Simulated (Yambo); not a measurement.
Yambo run on a free-standing WS2 monolayer (symmetry P-6m2, slab cell 16.1 Å high). The wavefunctions come from this Quantum ESPRESSO step (PBE, PseudoDojo standard norm-conserving files, scalar-relativistic):

```
&CONTROL
  calculation = 'nscf'
  pseudo_dir = './pseudo'
  outdir = './out'
/
&SYSTEM
  ibrav = 0
  nat = 3
  ntyp = 2
  ecutwfc = 74.0
  ecutrho = 296.0
  occupations = 'fixed'
  force_symmorphic = .true.
  nbnd = 96
  assume_isolated = '2D'
/
&ELECTRONS
  conv_thr = 3.0000000000000004e-09
  diago_full_acc = .true.
  diago_thr_init = 1e-08
/
ATOMIC_SPECIES
S 32.0600 S.upf
W 183.8400 W.upf
CELL_PARAMETERS angstrom
  3.159155323963   0.000000000000   0.000000000000
 -1.579577661982   2.735908765053   0.000000000000
  0.000000000000   0.000000000000  16.100000000000
ATOMIC_POSITIONS crystal
S   0.333333333000   0.666666667000  -0.097926262500
S   0.333333333000   0.666666667000   0.097926262500
W   0.666666666333   0.333333333667   0.000000000000
K_POINTS automatic
6 6 1 0 0 0
```

Yambo input:

```
rim_cut
gw0
dyson
el_el_corr
HF_and_locXC
ppa
em1d
rim_w
RandQpts= 1000000
RandGvec= 2 Ry
CUTGeo= "slab z"
EXXRLvcs= 74 Ry
VXCRLvcs= 296 Ry
Chimod= "HARTREE"
% BndsRnXp
 2 | 95 |
%
NGsBlkXp= 6 Ry
% LongDrXp
 1.0 | 1.0 | 0.0 |
%
RandGvecW= 1000 mRy
PPAPntXp= 27.2114 eV
% GbndRnge
 1 | 95 |
%
GTermKind= "BG"
DysSolver= "n"
ExtendOut
% QPkrange
 1 | 1 | 13 | 14 |
 4 | 4 | 13 | 14 |
 7 | 7 | 13 | 14 |
%
```

k points by index: 1 = Γ, 4 = M, 7 = K.

Table of the .qp output:

```
#    K-point    Band    Eo [eV]    E [eV]    E-Eo [eV]    Vxc [eV]    Vnlxc [eV]    Sc|Eo [eV]    Sc|E [eV]    dSc/dw|Eo [eV]    Re(Z)    Im(Z)
#
    1    13    -0.135403    -0.277634    -0.142231    -14.41542    -15.25407    0.650725    0.696413    -8.729975    0.757094    -0.002931
    1    14    2.934951    3.724627    0.789676    -15.17095    -10.52301    -3.599070    -3.858262    -8.927986    0.752945    -0.002985
    4    13    -0.953174    -1.258618    -0.305444    -13.82932    -15.51440    1.281196    1.379636    -8.763426    0.756390    -0.002913
    4    14    2.952845    3.976355    1.023511    -17.57839    -12.12297    -4.084673    -4.431910    -9.228589    0.746733    -0.003067
    7    13    0.000000    -0.041014    -0.041014    -15.20831    -15.66058    0.397896    0.411259    -8.832055    0.754950    -0.002896
    7    14    1.921812    2.788713    0.866901    -16.36274    -12.01755    -3.195654    -3.478289    -8.868788    0.754180    -0.002985
```
(The two width columns are left out.) Convergence of these settings isn't established.

Spin-orbit coupling is not included.

Geometry relaxed with PBE+D3(BJ).
